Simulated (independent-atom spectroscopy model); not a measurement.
Simulated without chemical shifts from Dirac-Slater cross sections, dipole angular factors and TPP-2M paths; analyser transmission is flat. The TPP-2M gap parameter is set to 0, which shortens the paths if the solid is an insulator. Listed are full shells bound by more than 14 eV, with kinetic energy above 150 eV and area above 1 % of the strongest (a doublet is listed only if both partners pass the cuts on binding and kinetic energy, and then whole if its stronger partner passes 1 %); Auger lines and the 2s levels of N, O and F are left out, and shallow levels are bands in real solids. Conditions: photon energy 1253.6 eV, 90° between source and analyser; density 3.678 g/cm³.

Question: Every element of the compound shows at least one peak. Which elements are present, and in what ratio?

```tsv
binding energy (eV)	relative intensity
15.3	2.3
16.3	1.2
30.5	1.4
37.2	16.9
66.3	8.9
112.0	14.1
113.0	9.7
239.1	18.8
248.7	9.5
326.7	7.9
512.1	75.4
519.8	38.5
532.0	100.0
626.7	36.0
```

In this model the signal per atom, relative to the largest, is 0.747 for the peak at 239.1, 1.00 for the peak at 512.1, 0.497 for the peak at 532.0.

Answer: RbV₃O₈. Assignments: 15.3 Rb 4p3/2, 16.3 Rb 4p1/2, 30.5 Rb 4s, 37.2 V 3p, 66.3 V 3s, 112.0 Rb 3d5/2, 113.0 Rb 3d3/2, 239.1 Rb 3p3/2, 248.7 Rb 3p1/2, 326.7 Rb 3s, 512.1 V 2p3/2, 519.8 V 2p1/2, 532.0 O 1s, 626.7 V 2s. Intensity over signal per atom gives Rb 18.8/0.747 ≈ 25, V 75.4/1.00 ≈ 75, O 100.0/0.497 ≈ 200, in the ratio 1 : 3 : 8.
